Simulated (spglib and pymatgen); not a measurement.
# K$_{2}$S: a form to analyse

```cif
data_K8S4
_chemical_formula_sum 'K8 S4'
_space_group_name_H-M_alt 'Fm-3m'
_space_group_IT_number 225
_space_group_name_Hall '-F 4 2 3'
_cell_length_a 7.41388
_cell_length_b 7.41388
_cell_length_c 7.41388
_cell_angle_alpha 90.000
_cell_angle_beta 90.000
_cell_angle_gamma 90.000
loop_
_atom_site_label
_atom_site_type_symbol
_atom_site_symmetry_multiplicity
_atom_site_Wyckoff_symbol
_atom_site_fract_x
_atom_site_fract_y
_atom_site_fract_z
_atom_site_occupancy
K1 K 8 c 0.25000 0.25000 0.25000 1
S1 S 4 a 0.00000 0.00000 0.00000 1
```

Problem. Compute the powder pattern for Cu Kα radiation (λ = 1.54184 Å).

Solution. Simulated powder pattern, Cu Kα, λ = 1.54184 Å (kinematic, ideal powder, no thermal factors, no anomalous dispersion; the 30 strongest lines at most, above 1 %, up to 2θ = 90°):

```
2θ (°)  d (Å)  I/Imax (%)          hkl
------  -----  ----------  -----------
20.75   4.280          23        (111)
24.01   3.707          23        (200)
34.21   2.621         100        (220)
40.35   2.235         9.9        (311)
42.23   2.140         6.2        (222)
49.16   1.853          16        (400)
53.91   1.701         3.9        (331)
55.42   1.658         7.2        (420)
61.25   1.513          30        (422)
65.41   1.427         2.8  (511)+(333)
72.06   1.311         8.9        (440)
75.93   1.253         2.8        (531)
77.20   1.236         2.8  (442)+(600)
82.24   1.172          12        (620)
85.98   1.131         1.0        (533)
87.22   1.118         1.6        (622)
```

The structure is the DFT-relaxed one (GGA, GGA+U or r2SCAN) of Materials Project entry mp-1022. Analysis: spglib and pymatgen, 0.01 Å.
